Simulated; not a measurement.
Re$_{2}$C:
```yaml
crystal:
  lattice:
    - [2.82353, 0.00000, 0.00000]
    - [-1.41177, 2.44525, 0.00000]
    - [0.00000, 0.00000, 5.00461]
  atoms:
    - { symbol: C, position: [0.00000, 0.00000, 0.00000] }
    - { symbol: Re, position: [0.33333, 0.66667, 0.27219] }
    - { symbol: Re, position: [0.66667, 0.33333, 0.72781] }
```

Relaxed with PBEsol. Special points in fractions of this cell's reciprocal vectors: Γ (0.000, 0.000, 0.000); M (0.500, 0.000, 0.000); K (0.333, 0.333, 0.000); A (0.000, 0.000, 0.500); L (0.500, 0.000, 0.500); H (0.333, 0.333, 0.500).

Problem. List the band energies nearest the Fermi level at these points for DFT-PBEsol with PAW potentials.

Solution. In eV from the Fermi level; about four levels below and three above (degenerate sets whole), none deeper than 8.9 eV; … stands for higher levels left out; points with the same levels are listed once.

```csv
k,below,above
Γ,-0.70 -0.70 -0.43 -0.43 -0.27,5.91 5.91 …
M,-5.30 -4.06 -2.47 -0.21,1.50 2.07 2.80
K,-4.19 -4.19 -0.21 -0.21,0.20 2.34 2.34
A,-4.82 -4.82 -3.47 -2.72 -2.72,0.31 0.31 0.68 0.68
L,-3.16 -2.88 -1.95 -1.43,2.52 2.55 2.61
H,-4.64 -3.58 -3.58 -1.03,1.29 1.29 1.79 1.79
```

Space group P-3m1. A made-up cell: these elements were put on the sites of a structure type; neither database checked (COD, Materials Project) lists it. Its standing as an ambient phase is unchecked. The cell was relaxed with PBEsol under the symmetry of its start; whether a distortion lowers the energy is not shown. No spin polarisation was allowed. Scalar-relativistic: spin–orbit coupling is off unless named, which matters more the heavier the elements.

Potentials: the earlier of the program's two PAW sets. The files were generated under PBE; for other functionals the program regenerates the frozen cores, and for LDA and PBEsol the local potential too.
